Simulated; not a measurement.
Consider the following.

ZrSi2 (C49 type, space group Cmcm)

```cif
data_Si8Zr4
_chemical_formula_sum 'Si8 Zr4'
_space_group_name_H-M_alt 'Cmcm'
_space_group_IT_number 63
_space_group_name_Hall '-C 2c 2'
_cell_length_a 3.68867
_cell_length_b 14.85839
_cell_length_c 3.66679
_cell_angle_alpha 90.000
_cell_angle_beta 90.000
_cell_angle_gamma 90.000
loop_
_space_group_symop_operation_xyz
  'x, y, z'
  '-x, -y, -z'
  '-x, -y, z+1/2'
  'x, y, -z+1/2'
  'x, -y, -z'
  '-x, y, z'
  '-x, y, -z+1/2'
  'x, -y, z+1/2'
  'x+1/2, y+1/2, z'
  '-x+1/2, -y+1/2, -z'
  '-x+1/2, -y+1/2, z+1/2'
  'x+1/2, y+1/2, -z+1/2'
  'x+1/2, -y+1/2, -z'
  '-x+1/2, y+1/2, z'
  '-x+1/2, y+1/2, -z+1/2'
  'x+1/2, -y+1/2, z+1/2'
loop_
_atom_site_label
_atom_site_type_symbol
_atom_site_symmetry_multiplicity
_atom_site_Wyckoff_symbol
_atom_site_fract_x
_atom_site_fract_y
_atom_site_fract_z
_atom_site_occupancy
Si1 Si 4 c 0.00000 0.05173 0.25000 1
Si2 Si 4 c 0.00000 0.24981 0.75000 1
Zr1 Zr 4 c 0.00000 0.39416 0.25000 1
```
(The calculation used a cell of 6 atoms; values per cell refer to that cell.)

E(V) scan at fixed shape, V₀ the volume above. The atoms relax within the cell's symmetry.

Computed with r2SCAN (plane waves to 500 eV, PAW, scalar-relativistic). k mesh 13×13×13 (Γ-centred), Fermi-Dirac smearing 0.05 eV. Energies are smeared free energies. Compression counts positive. With the shape held, the modulus is that of even scaling; a crystal free to change shape is softer. Relaxed ZrSi2 has the space group of a phase filed in the COD or a table of measured cells, and wasn't matched to it further. ZrSi2 is run without spin polarisation. ZrSi2 was relaxed with its symmetry unable to fall. The zero of ΔE is the relaxed starting cell.

The scan covers V/V₀ from 0.900 to 1.100 in 13 points.

Question: What pressure does the cell carry at V/V₀ = 0.900?

Answer: 17.4 GPa.

Question: What is ΔE at V/V₀ = 1.100?

Answer: 59 meV/atom.

Question: What is ΔE at V/V₀ = 0.900?

Answer: 83 meV/atom.

(A scan under strain: stresses follow from slopes of the energy per volume, elastic moduli from its curvatures.)
